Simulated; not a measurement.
Here is an unrelaxed guess for HfTeSe₄.

```yaml
crystal:
  lattice:
    - [5.49240, 0.00000, 0.00000]
    - [-2.74620, 4.75656, 0.00000]
    - [0.00000, 0.00000, 7.78924]
  atoms:
    - { symbol: Hf, position: [0.66667, 0.33333, 0.00000] }
    - { symbol: Te, position: [0.33333, 0.66667, 0.00000] }
    - { symbol: Se, position: [0.66667, 0.33333, 0.50000] }
    - { symbol: Se, position: [0.87525, 0.12475, 0.00000] }
    - { symbol: Se, position: [0.87525, 0.75050, 0.00000] }
    - { symbol: Se, position: [0.24950, 0.12475, 0.00000] }
```

Theory: DFT PBE, scalar-relativistic, plane waves, PAW. Settings: cutoff 420 eV, Γ-centred mesh 6×6×2 on the computed 6-atom cell, Gaussian smearing of 0.10 eV; no spin polarisation.

Energies over the elements count from the elements' standard structures at the same level, with no fitted energy shifts.

Question: How far from equilibrium is it?

Answer: The pressure is 46.1 GPa (the mean over three directions, positive in compression), the largest force is 1.65 eV/Å, and the energy is +3.46 eV/atom against the elements. The shortest distance is 1.98 Å.

Question: Is it a good guess?

Answer: A poor one: relaxing gains about 3.3 eV/atom (the start's value is from the coarse mesh, so the gain is rough) in 25 ionic steps and ends at +0.16 eV/atom on the finer mesh. The symmetry stays P-6m2 (No. 187). The volume per atom grows by 10.9 %, from 33.9 to 37.6 Å³. The shortest distance goes from 1.98 Å (Hf–Se) to 2.51 Å (Hf–Se). The ratio c/a of the conventional cell changes by a factor of 0.52. Conventional cell: a = 7.083 Å, c = 5.191 Å. Around Hf lie 5 Se at 2.51–2.60 Å and 3 Te at 4.09 Å; around Te lie 6 Se at 3.57 Å and 3 Hf at 4.09 Å; Se on a site of symmetry -6m2 is surrounded by 2 Hf at 2.60 Å; 1 more site not described.

The last run used a 6×6×8 mesh (in the run's order of axes) for its 6-atom cell and Gaussian smearing of 0.10 eV. Spin–orbit coupling, which can matter for Hf and Te, is left out. The cell is a metal run without spin; a magnetic state may lie lower. The reference forms of Se and Te are held partly by dispersion forces, which this level lacks. The relaxation can't lower the symmetry of the start, and the grade says only how near the guess is to its own end. Symmetry constrained the relaxation, so the result can be a saddle point. Another cell of HfTeSe4 relaxed alike, in I4/mmm, lies 288 meV/atom lower, so this cell isn't the stable form at this level.

Wall-clock times with 6 atoms in the input, where recorded: PBE single point, 7.8 s; PBE cell relaxation (4 runs), 19 s to 6.7 min each. They ran on one thread of Intel Xeon 6975P-C (Granite Rapids). Launch command: `dft run input.yaml --threads 1 --pin off --max-ram 2560MiB --backend cpu --events-out ev --progress --plain --runs-dir out`. The times give a sense of scale, and aren't a controlled comparison. The hosts were shared, and the program was a development build.
